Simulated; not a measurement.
Strain response of Ta$_{3}$Ru

Level of theory: DFT PBEsol, scalar-relativistic, plane waves, PAW. Run with 420 eV cutoff, 14×14×14 k-mesh, Gaussian smearing of 0.10 eV, no spin polarisation.

Reference structure (relaxed):

```yaml
crystal:
  lattice:
    - [0.00000, 3.19614, 3.19614]
    - [3.19614, 0.00000, 3.19614]
    - [3.19614, 3.19614, 0.00000]
  atoms:
    - { symbol: Ta, position: [0.25000, 0.25000, 0.25000] }
    - { symbol: Ta, position: [0.75000, 0.75000, 0.75000] }
    - { symbol: Ta, position: [0.50000, 0.50000, 0.50000] }
    - { symbol: Ru, position: [0.00000, 0.00000, 0.00000] }
```

Deformation: all cell vectors scaled alike, the atoms relaxed, all within the symmetry that the strain leaves. Energies are extrapolated to zero smearing.

Spin–orbit coupling is left out, which can shift energies with elements as heavy as these.

```tsv
strain (%)	ΔE (meV/atom)	a (Å)	b (Å)	c (Å)
-4.5	260.3	4.317	4.317	4.317
-3.0	110.3	4.384	4.384	4.384
-1.5	26.5	4.452	4.452	4.452
+0.0	0.0	4.520	4.520	4.520
+1.5	23.5	4.588	4.588	4.588
+3.0	90.5	4.656	4.656	4.656
+4.5	195.2	4.723	4.723	4.723
```

Task: What stiffness (1/V) d²E/dε² at zero strain does a cubic fit over all points give?

Result: A cubic fit gives (1/V) d²E/dε² = 2210 GPa at zero strain (nine times the bulk modulus at fixed shape).

Timing: 7 of the runs behind this (PBEsol single point; inputs of 4 atoms) took 6.6 to 13 s of wall time each (median 8.5 s), on one thread of Arm Neoverse V2. Launch command: `dft run input.yaml --threads 1 --pin off --max-ram 2560MiB --backend cpu --events-out ev --progress --plain --runs-dir out`. The hosts were shared, and the program was a development build.
